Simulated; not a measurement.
Ti2NS2:
```
CELL_PARAMETERS angstrom
      3.18093     0.00000     0.00000
     -1.59046     2.75476     0.00000
      0.00000     0.00000    37.00000
ATOMIC_POSITIONS crystal
  S  0.33333 0.66667 0.42671
  Ti 0.66667 0.33333 0.46830
  N  0.00000 0.00000 0.50000
  Ti 0.33333 0.66667 0.53170
  S  0.66667 0.33333 0.57329
```
The layer is periodic in x and y and isolated along z.

Relaxed with PBE. Special points in fractions of this cell's reciprocal vectors: Γ (0.000, 0.000, 0.000); M (0.500, 0.000, 0.000); K (0.333, 0.333, 0.000).

Problem. List the band energies nearest the Fermi level at these points for PBE in a plane-wave PAW code.

Solution. In eV from the Fermi level; about four levels below and three above (degenerate sets whole), none deeper than 8.9 eV; points with the same levels are listed once.

| k | below | above |
|---|---|---|
| Γ | -3.53 -1.78 -1.20 -1.20 | 0.17 0.17 0.21 0.21 |
| M | -2.16 -1.69 -1.25 -1.01 | 1.32 1.88 2.21 |
| K | -3.39 -3.39 -2.60 -2.60 | 1.16 1.16 1.34 |

Space group P-3m1 (M2XT2 MXene (fcc sites)-type). The layer was typed in or built on a layer type; whether it exists free-standing was not checked. Symmetry was held in the PBE relaxation; its stability against distortions is not shown here. The workflow began spin-polarised and lost its moments.

Potentials: the later of the program's two PAW sets.
